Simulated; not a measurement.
Input and command of a calculation (plane waves; scalar-relativistic PAW potentials unless the input names others):

```yaml
crystal:
  lattice:
    - [-3.9993971742, 3.9993971742, 0.0036474149]
    - [0.0, 3.9957497592, -3.9957497592]
    - [-3.9957497592, 0.0, -3.9957497592]
  atoms:
    - { symbol: In, position: [0.0, 0.0, 0.0] }
    - { symbol: In, position: [0.5, 0.5, 0.5] }
    - { symbol: Pd, position: [0.5, 0.0, 0.0] }
    - { symbol: Rh, position: [0.0, 0.5, 0.5] }
    - { symbol: Rh, position: [0.0, 0.5, 0.0] }
    - { symbol: Pd, position: [0.5, 0.0, 0.5] }
    - { symbol: Pd, position: [0.5, 0.5, 0.0] }
    - { symbol: Rh, position: [0.0, 0.0, 0.5] }
basis:
  ecutwfc: 420
kpoints:
  mp_grid: { grid: [8, 8, 8] }
hamiltonian:
  xc: pbe
scf:
  occupations: { method: gaussian, width: 0.1 }
  convergence: { dr2_threshold: 1.0e-16 }
  max_iter: 80
output:
  forces: true
  eigenvalues: true
  stress: true
```

```bash
dft run input.yaml --threads 1 --pin off --max-ram 2560MiB --backend cpu --events-out ev --progress --plain --runs-dir out
```

Abridged log:
```
Basis set: ecut = 420 eV, 2445 PW (Γ), exchange–correlation on 80×80×80 points (8 copies of the dense FFT grid, shifted against one another)
Bands: 79, of which v1, the nominal top of the filled ones, is band 66 counted from 1 (65 counted from 0)
Symmetry: 12 space group operations
k-points: 65 of 512
SCF iter   1: F=—  HF=-51324.678549 eV  |F-HF|=—  |Δ(HF+E_count)|=         —  Δρ=9.43e-3  dr2=4.16e-2  ethr=1.77e-3  ⟨swp⟩=6.0  Hψ=18731  notcnv=0  defer=33
SCF iter   2: F=—  HF=-51324.674863 eV  |F-HF|=—  |Δ(HF+E_count)|=   3.69e-3  Δρ=4.60e-3  dr2=9.89e-3  ethr=3.18e-5  ⟨swp⟩=1.0  Hψ=5915  notcnv=0  defer=103
SCF iter   3: F=—  HF=-51324.673834 eV  |F-HF|=—  |Δ(HF+E_count)|=   1.03e-3  Δρ=5.99e-4  dr2=3.55e-4  ethr=7.55e-6  ⟨swp⟩=1.1  Hψ=4807  notcnv=0  defer=103
SCF iter   4: F=—  HF=-51324.673838 eV  |F-HF|=—  |Δ(HF+E_count)|=   3.68e-6  Δρ=1.54e-4  dr2=3.40e-5  ethr=2.71e-7  ⟨swp⟩=2.2  Hψ=6114  notcnv=0  defer=103
SCF iter   5: F=—  HF=-51324.673836 eV  |F-HF|=—  |Δ(HF+E_count)|=   2.50e-6  Δρ=5.44e-5  dr2=5.37e-6  ethr=2.60e-8  ⟨swp⟩=1.7  Hψ=5499  notcnv=0  defer=103
SCF iter   6: F=—  HF=-51324.673836 eV  |F-HF|=—  |Δ(HF+E_count)|=   9.12e-7  Δρ=1.68e-5  dr2=2.00e-7  ethr=4.10e-9  ⟨swp⟩=2.0  Hψ=6742  notcnv=0  defer=103
SCF iter   7: F=—  HF=-51324.673836 eV  |F-HF|=—  |Δ(HF+E_count)|=   3.75e-8  Δρ=4.00e-6  dr2=2.41e-8  ethr=1.52e-10  ⟨swp⟩=2.0  Hψ=6671  notcnv=0  defer=103
SCF iter   8: F=—  HF=-51324.673836 eV  |F-HF|=—  |Δ(HF+E_count)|=   4.36e-9  Δρ=1.44e-6  dr2=1.95e-9  ethr=1.84e-11  ⟨swp⟩=2.0  Hψ=7057  notcnv=0  defer=103
SCF iter   9: F=—  HF=-51324.673836 eV  |F-HF|=—  |Δ(HF+E_count)|=  3.42e-10  Δρ=3.86e-7  dr2=1.76e-10  ethr=1.49e-12  ⟨swp⟩=2.1  Hψ=7282  notcnv=0  defer=103
SCF iter  10: F=—  HF=-51324.673836 eV  |F-HF|=—  |Δ(HF+E_count)|=  7.28e-12  Δρ=1.18e-7  dr2=1.86e-11  ethr=1.34e-13 (applied; sched 1.00e-12)  ⟨swp⟩=2.0  Hψ=6710  notcnv=0  defer=226
SCF iter  11: F=—  HF=-51324.673836 eV  |F-HF|=—  |Δ(HF+E_count)|=    0.00e0  Δρ=3.69e-8  dr2=8.28e-13  ethr=1.42e-14 (applied; sched 1.00e-12)  ⟨swp⟩=2.1  Hψ=7103  notcnv=0  defer=348
SCF iter  12: F=—  HF=-51324.673836 eV  |F-HF|=—  |Δ(HF+E_count)|=    0.00e0  Δρ=9.52e-9  dr2=7.32e-14  ethr=6.32e-16 (applied; sched 1.00e-12)  ⟨swp⟩=2.0  Hψ=8571  notcnv=0  defer=348
SCF iter  13: F=—  HF=-51324.673836 eV  |F-HF|=—  |Δ(HF+E_count)|=  1.46e-11  Δρ=3.91e-9  dr2=7.17e-15  ethr=5.59e-17 (applied; sched 1.00e-12)  ⟨swp⟩=2.1  Hψ=6849  notcnv=0  defer=348
SCF iter  14: F=—  HF=-51324.673836 eV  |F-HF|=—  |Δ(HF+E_count)|=  1.46e-11  Δρ=6.46e-10  dr2=5.80e-16  ethr=5.47e-18 (applied; sched 1.00e-12)  ⟨swp⟩=2.2  Hψ=8818  notcnv=0  defer=348
SCF iter  15: F=-51324.673836 eV  HF=-51324.673836 eV  |F-HF|=1.46e-11  |Δ(HF+E_count)|=  1.46e-11  Δρ=1.98e-10  dr2=5.33e-17  ethr=1.00e-12  ⟨swp⟩=7.2  Hψ=14932  notcnv=0
SCF 1 converged in 15 iterations: F = -51324.673836 eV  dr2 = 5.33e-17
SCF converged after 15 iterations
Free energy (F): -51324.673836 eV
Harris-Foulkes:  -51324.673836 eV  (|F-HF|=1.46e-11)
Internal energy: -51324.629639 eV  (E = F + TS)
E sigma→0 (E₀):  -51324.651738 eV
Entropy (-TS):   -0.044198 eV (-5.525 meV/atom)
Fermi energy:    18.140320 eV
--- Forces (eV/Å), atoms counted from 1 ---
  atom   1  In     0.00000000     0.00000000     0.00000000
  atom   2  In     0.00000000     0.00000000     0.00000000
  atom   3  Pd     0.00000000     0.00000000     0.00000000
  atom   4  Rh     0.00000000     0.00000000     0.00000000
  atom   5  Rh     0.00000000     0.00000000     0.00000000
  atom   6  Pd     0.00000000     0.00000000     0.00000000
  atom   7  Pd     0.00000000     0.00000000     0.00000000
  atom   8  Rh     0.00000000     0.00000000     0.00000000
--- Stress (GPa, compression-positive) ---
       -0.008061       0.003327       0.003327
        0.003327      -0.008061      -0.003327
        0.003327      -0.003327      -0.008061
  P = ⅓ Tr σ = -0.0081 GPa (-0.081 kbar)
```

One setting here is needlessly strict: a threshold far tighter than needed (scf.convergence.dr2_threshold: not typed → 1e-16). It leaves the result as it was and can only cost iterations: the run converged in 15 SCF iterations with an energy at zero smearing within 0.01 meV/atom of the reference's, pressure -0.01 GPa, largest force 0.000 eV/Å, no gap on the mesh. A reference run on usual settings, whose relaxation ended at this geometry, converged, and the end of its own relaxation has pressure -0.01 GPa, largest force 0.000 eV/Å, no gap on the mesh.

Time: 42 s on 1 thread of Arm Neoverse V2 (shared host), peak memory 0.71 GiB.